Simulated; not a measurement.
A distorted cell of SiS2 (space group I-42d):

```
CELL_PARAMETERS angstrom
     -2.68646     2.68646     4.30813
      2.68646    -2.68646     4.30813
      2.68646     2.68646    -4.30813
ATOMIC_POSITIONS crystal
  Si 0.75774 0.25774 0.50000
  Si 0.00774 0.00774 0.00000
  S  0.10459 0.12928 0.49065
  S  0.87928 0.35459 0.99065
  S  0.63863 0.61394 0.50935
  S  0.36394 0.88863 0.00935
```

Computed with LDA (plane waves to 420 eV, PAW, scalar-relativistic). k mesh 9×9×9 (Γ-centred), Fermi-Dirac smearing 0.05 eV. Compression counts positive. SiS2 was relaxed with its symmetry unable to fall. This is one of several known forms of SiS2; the measured ambient cells at hand have space group No. 72.

Q: What forces act on the atoms (eV/Å, Cartesian)?

A: 
```json
[
 {"atom": "Si1", "Fx": "0.000", "Fy": "0.000", "Fz": "-1.448"},
 {"atom": "Si2", "Fx": "0.000", "Fy": "0.000", "Fz": "-1.448"},
 {"atom": "S3", "Fx": "-1.034", "Fy": "0.191", "Fz": "0.724"},
 {"atom": "S4", "Fx": "0.191", "Fy": "-1.034", "Fz": "0.724"},
 {"atom": "S5", "Fx": "1.034", "Fy": "-0.191", "Fz": "0.724"},
 {"atom": "S6", "Fx": "-0.191", "Fy": "1.034", "Fz": "0.724"}
]
```

Q: What is the stress tensor (GPa)?

A: 
```
   1.17    -6.10     0.00
  -6.10     1.17     0.00
   0.00     0.00     0.38
```
The pressure, a third of the trace, is 0.91 GPa.

(For displaced atoms, the force is minus the slope of the energy, and its curvature is a force constant, which sets phonon frequencies.)
